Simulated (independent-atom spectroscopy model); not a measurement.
Photoelectron survey of CaCuF₄

Material: CaCuF₄, density 3.999 g/cm³ (from a cell in the Crystallography Open Database). Simulated survey. Each area is atoms × Dirac-Hartree-Slater cross section × dipole angular factor (unpolarised light) × TPP-2M mean free path, with flat transmission and tabulated elemental binding energies, so there are no chemical shifts. The TPP-2M gap parameter is set to 0, which shortens the paths if the solid is an insulator. Listed are full shells bound by more than 14 eV, with kinetic energy above 150 eV and area above 1 % of the strongest (a doublet is listed only if both partners pass the cuts on binding and kinetic energy, and then whole if its stronger partner passes 1 %); Auger lines and the 2s levels of N, O and F are left out, and shallow levels are bands in real solids.

Conditions: photon energy 1486.7 eV, 54.7° between source and analyser.

Peaks as binding energy (eV) (assignment, relative intensity): 25.4 (Ca 3p, 4.5), 44.3 (Ca 3s, 3.1), 75.1 (Cu 3p3/2, 14.2), 77.3 (Cu 3p1/2, 7.4), 122.5 (Cu 3s, 8.1), 346.2 (Ca 2p3/2, 24.3), 349.7 (Ca 2p1/2, 12.4), 438.4 (Ca 2s, 18.1), 685.4 (F 1s, 100.0), 932.7 (Cu 2p3/2, 71.9), 952.3 (Cu 2p1/2, 36.2), 1096.7 (Cu 2s, 19.1).

Task: How do the shares of the listed intensity compare with the atomic fractions?

Result: Cu: 49.1 % of the intensity, 16.7 % of the atoms; F: 31.3 % of the intensity, 66.7 % of the atoms; Ca: 19.5 % of the intensity, 16.7 % of the atoms. Subshell cross sections and mean free paths differ from peak to peak.
